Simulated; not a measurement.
## Formation energy of PaSb in the CsCl-type structure

Computed with an electronic-structure code (plane waves, PAW, 420 eV cutoff): PBE, scalar-relativistic, collinear spin, Γ-centred 10×10×10 mesh, 0.05 eV Gaussian smearing; PAW files: the program's generated set soft_2.

This is a trial structure: such lanthanide and actinide compounds mostly take the rock-salt structure.

Symmetry: Pm-3m, No. 221, cubic system. The conventional cell has a = 3.717 Å, b = 3.717 Å, c = 3.717 Å, α = 90.00°, β = 90.00°, γ = 90.00°. Pa (site symmetry m-3m) has 8 Sb at 3.22 Å as nearest neighbours. Sb (site symmetry m-3m) is surrounded by 8 Pa at 3.22 Å. (Shells end 15 % past the nearest neighbour.)

The elements were computed in their standard states with the same datasets, cutoff and functional (metals past bismuth relaxed, though not below 94.5 % of their measured volumes, the rest of the way estimated from pressure and bulk modulus). Total energies depend on the potentials used, so only differences within one code and one set of settings carry meaning.

Energy of the relaxed cell (2 atoms, smearing extrapolated to zero): -20133.211 eV. Elements, in eV/atom: Pa -13647.811, Sb -6484.489.

What is the formation energy?

[-20133.211 − (1 × -13647.811 + 1 × -6484.489)] / 2 = -0.46 eV/atom, or -44 kJ per mole of atoms.

The value is for 0 K, without zero-point energy. A negative value shows stability against the elements alone, not against other compounds or structures.

No spin–orbit coupling, a notable omission for heavy elements.

Time and hardware: 8 of the runs behind this (inputs of 2 atoms) took 25 s to 2.4 min of wall time each (median 30 s), on 2 threads (processor not recorded). The program was a development build.
